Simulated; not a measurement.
**Question.** Write an input for a single-point calculation of RaRh with PBE (scalar-relativistic), a cutoff of 600 eV (density cutoff 5 times that), a Γ-centred 8×8×8 mesh and Gaussian smearing of 0.05 eV, without spin polarisation. Forces, stress and eigenvalues are wanted. The structure:
```
Ra Rh
1.0
     4.2621318872    0.0000000000    0.0000000000
     0.0000000000    4.2621318872    0.0000000000
     0.0000000000    0.0000000000    4.2621318872
Ra Rh
1 1
Direct
  0.0000000000 0.0000000000 0.0000000000
  0.5000000000 0.5000000000 0.5000000000
```

**Answer.** 
```yaml
crystal:
  lattice:
    - [4.2621318872, 0.0, 0.0]
    - [0.0, 4.2621318872, 0.0]
    - [0.0, 0.0, 4.2621318872]
  atoms:
    - { symbol: Ra, position: [0.0, 0.0, 0.0] }
    - { symbol: Rh, position: [0.5, 0.5, 0.5] }
basis:
  ecutwfc: 600
  ecutrho_ratio: 5
kpoints:
  mp_grid: { grid: [8, 8, 8] }
hamiltonian:
  xc: pbe
scf:
  occupations: { method: gaussian, width: 0.05 }
output:
  forces: true
  stress: true
  eigenvalues: true
```

Run as written, it has 37 valence electrons, 2553 plane waves at Γ, 48 symmetry operations and 35 irreducible k-points; it took 11 SCF iterations in all. 

The start was a prototype's sites filled with these elements, not a measured cell.

The PBE single point behind this (2 atoms in its input) needed 4.1 s of wall time on 2 threads (processor not recorded). The program was a development build.
